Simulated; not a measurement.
Input:

BaSe:
```cif
data_BaSe
_chemical_formula_sum 'Ba1 Se1'
_space_group_name_H-M_alt 'P 1'
_space_group_IT_number 1
_cell_length_a 4.58245
_cell_length_b 4.58245
_cell_length_c 4.58245
_cell_angle_alpha 60.000
_cell_angle_beta 60.000
_cell_angle_gamma 60.000
loop_
_space_group_symop_operation_xyz
  'x, y, z'
loop_
_atom_site_label
_atom_site_type_symbol
_atom_site_fract_x
_atom_site_fract_y
_atom_site_fract_z
_atom_site_occupancy
Ba1 Ba 0.00000 0.00000 0.00000 1
Se1 Se 0.50000 0.50000 0.50000 1
```

This is the LDA-relaxed structure.

### Question
All from plane-wave PAW LDA, unless another level is named. Estimate the Young's modulus.

### Answer
61.6 GPa.

### Question
What about the highest zone-centre frequency (without LO–TO term)?

### Answer
3.34 THz.

Space group Fm-3m (rock salt). The cell was relaxed with LDA under the symmetry of its start; phonons on a q-mesh show no instability. Spin–orbit coupling is left out wherever it is not named.

Potentials: the later of the program's two PAW sets.
